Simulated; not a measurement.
MoW₃: a bulk modulus from differences

The cell was found from a structure generator's guess, not taken from experiment.

The calculation used an electronic-structure code, DFT PBE, scalar-relativistic, plane waves, PAW. The final run on the 4-atom cell used 420 eV, a Γ-centred 10×10×10 mesh, 0.10 eV smearing and no spin polarisation.

```
CELL_PARAMETERS angstrom
0.00000 3.17801 3.17801
3.17801 0.00000 3.17801
3.17801 3.17801 0.00000
ATOMIC_POSITIONS crystal
Mo 0.00000 0.00000 0.00000
W 0.75000 0.75000 0.75000
W 0.50000 0.50000 0.50000
W 0.25000 0.25000 0.25000
```

The cell was set to several volumes, with shape and atoms relaxed at each where symmetry leaves them free. Pressure is positive in compression, and energies count from the lowest row. No row has a gap on its mesh.

```
row  V (Å³/atom)  P (GPa)  ΔE (meV/atom)
  1       14.123    48.92          264.5
  2       14.604    33.82          140.3
  3       15.086        ?              ?
  4       15.567     9.54           13.9
  5       16.048     0.00            0.0
  6       16.530    -8.15           12.6
  7       17.011   -15.12           47.8
  8       17.653   -22.83          124.5
```

Question: Find B = −V·ΔP/ΔV from rows 4 and 6 and from rows 1 and 2, and from the two its slope B′ and its value B0 at zero pressure.

Answer: Rows 4 and 6 give −(15.567 + 16.530)/2 × (-8.15 − (9.54))/(16.530 − 15.567) = 294.8 GPa at a mean pressure of 0.69 GPa. Rows 1 and 2 give −(14.123 + 14.604)/2 × (33.82 − (48.92))/(14.604 − 14.123) = 450.9 GPa at a mean pressure of 41.37 GPa. So B′ = (450.9 − 294.8)/(41.37 − (0.69)) = 3.84 and B0 = 294.8 − 3.84 × (0.69) = 292.2 GPa. A third-order Birch–Murnaghan fit to all the energies gives B0 = 293.6 GPa and B′ = 4.3.

Question: Estimate the pressure and energy of row 3.

Answer: From row 5, V0 = 16.048 × (1 + (0.00)/292.2) = 16.048 Å³/atom. Murnaghan's form P = (B0/B′)·[(V0/V)^B′ − 1] gives (292.2/3.84) × [(16.048/15.086)^3.84 − 1] = 20.39 GPa; the computed pressure is 20.73 GPa, so the estimate is off by -0.34 GPa. The work of compression from row 4, with the mean of the two pressures, gives ΔE = 13.9 + (20.39 + 9.54)/2 × (15.567 − 15.086)/160.2 × 1000 = 58.8 meV/atom (1 eV/Å³ = 160.2 GPa); the computed value is 58.8 meV/atom.

Spin–orbit coupling, which can matter for W, is left out. All volumes keep the k mesh of the relaxed cell. A later test with randomly moved atoms came back to the same energy, though modes that don't fit the test's cell weren't probed.

Wall times with 4 atoms in the input, where recorded: PBE single point (7 runs), 4.2 to 7.2 s each; PBE cell relaxation (2 runs), 8.9 to 23 s each. They ran on one thread of Arm Neoverse V1. Launch command: `dft run input.yaml --threads 1 --pin off --max-ram 2560MiB --backend cpu --events-out ev --progress --plain --runs-dir out`. The times give a sense of scale, and aren't a controlled comparison. The hosts were shared, so the times are rough. The program was a development build.
